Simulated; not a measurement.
A starting guess for YGe2:

```yaml
crystal:
  lattice:
    - [0.00000, 3.49420, 3.49420]
    - [3.49420, 0.00000, 3.49420]
    - [3.49420, 3.49420, 0.00000]
  atoms:
    - { symbol: Y, position: [0.00000, 0.00000, 0.00000] }
    - { symbol: Ge, position: [0.25000, 0.25000, 0.25000] }
    - { symbol: Ge, position: [0.75000, 0.75000, 0.75000] }
```

**Question.** What pressure does DFT-PBE with PAW potentials find here?

**Answer.** -4.3 GPa.

**Question.** Cell and atoms are relaxed under the start's symmetry. What changes?

**Answer.** The volume shrinks by 9.8 % and the energy changes by -41 meV/atom; space group Fm-3m. Structure at the end of this first relaxation, on a coarse k-mesh:
```yaml
crystal:
  lattice:
    - [0.00000, 3.37585, 3.37585]
    - [3.37585, 0.00000, 3.37585]
    - [3.37585, 3.37585, 0.00000]
  atoms:
    - { symbol: Y, position: [0.00000, 0.00000, 0.00000] }
    - { symbol: Ge, position: [0.25000, 0.25000, 0.25000] }
    - { symbol: Ge, position: [0.75000, 0.75000, 0.75000] }
```

A made-up cell: these elements were put on the sites of a structure type; neither database checked (COD, Materials Project) lists it. Whether it is the stable phase at ambient conditions was not checked. The PBE relaxation kept the symmetry of its start; its stability against distortions is not shown here. The run is not spin-polarised.

Potentials: the later of the program's two PAW sets.
